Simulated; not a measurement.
TiPbO3:
```cif
data_O3PbTi
_chemical_formula_sum 'Pb1 Ti1 O3'
_space_group_name_H-M_alt 'Pm-3m'
_space_group_IT_number 221
_space_group_name_Hall '-P 4 2 3'
_cell_length_a 3.88407
_cell_length_b 3.88407
_cell_length_c 3.88407
_cell_angle_alpha 90.000
_cell_angle_beta 90.000
_cell_angle_gamma 90.000
loop_
_atom_site_label
_atom_site_type_symbol
_atom_site_symmetry_multiplicity
_atom_site_Wyckoff_symbol
_atom_site_fract_x
_atom_site_fract_y
_atom_site_fract_z
_atom_site_occupancy
Pb1 Pb 1 a 0.00000 0.00000 0.00000 1
Ti1 Ti 1 b 0.50000 0.50000 0.50000 1
O1 O 3 c 0.00000 0.50000 0.50000 1
```

Relaxed with LDA.

### Question
Give the optical modes at the zone centre with their infrared and Raman activity from DFPT, the unnamed program at the LDA level (PAW).

### Answer
Transverse frequencies, without the LO–TO term; a row sums one degenerate level.

| ω (cm⁻¹) | degeneracy | IR ((D/Å)²/amu) | Raman (Å⁴/amu) | activity | symmetry |
|---|---|---|---|---|---|
| 144i | 3 | 220.70 | 0 | IR | T1u |
| 120 | 3 | 23.86 | 0 | IR | T1u |
| 227 | 3 | 0.00 | 0 | silent | T2u |
| 504 | 3 | 45.93 | 0 | IR | T1u |

### Question
How high does the top mode go among those that the LO–TO term moves?

### Answer
688 cm⁻¹ for q along x.

This is a known high-temperature phase of the composition, computed here at zero pressure and temperature. The LDA relaxation kept the symmetry of its start. At this level the phase is dynamically unstable (imaginary phonons). No spin polarisation was allowed. Spin–orbit coupling is left out wherever it is not named.

Potentials: the later of the program's two PAW sets.
